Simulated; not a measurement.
The relaxed structure here is a generated cell of Mo: the first start was made by placing the elements on the sites of a structure type, and the end was not matched to a known phase here, so it may be hypothetical. Known forms of Mo include space group No. 229.

The end point of a relaxation of Mo. Level of theory: PBE (plane waves to 420 eV, PAW, scalar-relativistic).

```
CELL_PARAMETERS angstrom
     -1.31829     1.31829     2.32049
      1.31829    -1.31829     2.32049
      1.31829     1.31829    -2.32049
ATOMIC_POSITIONS crystal
  Mo 0.00000 0.00000 0.00000
```

Task: Determine the symmetry and give the standard cell with its independent sites.

Result: Space group I4/mmm (No. 139); a = 2.637 Å, b = 2.637 Å, c = 4.641 Å, α = 90.00°, β = 90.00°, γ = 90.00°

```csv
atom,site,symmetry,x,y,z
Mo,2a,4/mmm,0.0000,0.0000,0.0000
```

Task: Give the shortest distances between elements (the closest pairs, up to four, under 3.6 Å).

Result: Mo–Mo 2.64 Å.

The volume per atom is 16.13 Å³. The band gap is zero (metallic). The density of states at the Fermi level is about 0.90 states/eV/atom (0.05 eV Fermi–Dirac broadening, 25×25×25 k-mesh).

No spin polarisation in the result.

The run could not lose the symmetry of its start, so the end can be a saddle point.

It was reached from a disturbed copy of a Cmmm (No. 65) cell, against which it lies -0.53 eV/atom.
